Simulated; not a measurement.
Given:

ScSi:
```xyz
4
Lattice="1.9983 -4.9553 0.0000 1.9983 4.9553 0.0000 0.0000 0.0000 3.6659" Properties=species:S:1:pos:R:3 pbc="T T T"
Sc     1.9983     3.5762     2.7494
Sc     1.9983    -3.5762     0.9165
Si     1.9983     0.8067     2.7494
Si     1.9983    -0.8067     0.9165
```

This is the PBE-relaxed structure.

Q: All from the unnamed program at the PBE level (PAW), unless another level is named. Predict the electronic character.

A: metallic (no gap).

Q: Next, the density of states at the Fermi level?

A: 0.54 states/eV per atom (mean over ±0.08 eV).

Q: Give the formation energy from the elements (no fitted shifts).

A: -0.84 eV/atom.

Space group Cmcm. The first step of the workflow began from a Materials Project structure, measured or hypothetical; the Crystallography Open Database copy checked does not list it. Whether it is the stable phase at ambient conditions was not checked. The cell was relaxed with PBE under the symmetry of its start; its stability against distortions is not shown here. No spin polarisation was allowed. The references are the lowest solids computed at this level, not always the standard phases.

Potentials: the later of the program's two PAW sets.
